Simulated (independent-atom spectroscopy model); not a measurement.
# X-ray reflectivity of BaTiO₃ / SiC / SiO₂

Calculated: specular X-ray reflectivity by Parratt recursion with Névot-Croce roughness and Henke factors; no beam divergence or background; θ is the grazing angle of incidence, not 2θ. Photon energy 17479.3 eV; layers from the top.

| layer | density (g/cm³) | thickness (nm) | roughness of its top (nm) |
| --- | --- | --- | --- |
| BaTiO₃ | 5.82 | 13.4 | 0.53 |
| SiC | 3.02 | 5.6 | 0.28 |
| SiO₂ | 2.2 | substrate | 0.73 |

(θ (°), log₁₀ R): (0.070, -0.01), (0.090, -0.02), (0.110, -0.04), (0.130, -0.09), (0.150, -0.23), (0.170, -0.61), (0.190, -1.25), (0.210, -1.86), (0.230, -1.97), (0.250, -1.87), (0.270, -1.85), (0.290, -1.98), (0.310, -2.32), (0.330, -2.96), (0.350, -3.30), (0.370, -2.78), (0.390, -2.61), (0.410, -2.66), (0.430, -2.91), (0.450, -3.37), (0.470, -3.95), (0.490, -3.79), (0.510, -3.52), (0.530, -3.43), (0.550, -3.45), (0.570, -3.57), (0.590, -3.81), (0.610, -4.26), (0.630, -4.86), (0.650, -4.43), (0.670, -4.05), (0.690, -3.93), (0.710, -3.99), (0.730, -4.23), (0.750, -4.75), (0.770, -5.93), (0.790, -5.10), (0.810, -4.64), (0.830, -4.50), (0.850, -4.53)

The reflectivity stays below one half from 0.17° on. Away from its ends the grid shows 5 minima deeper than 0.02 in log₁₀ R, and log₁₀ R is -4.5 at 0.85°.
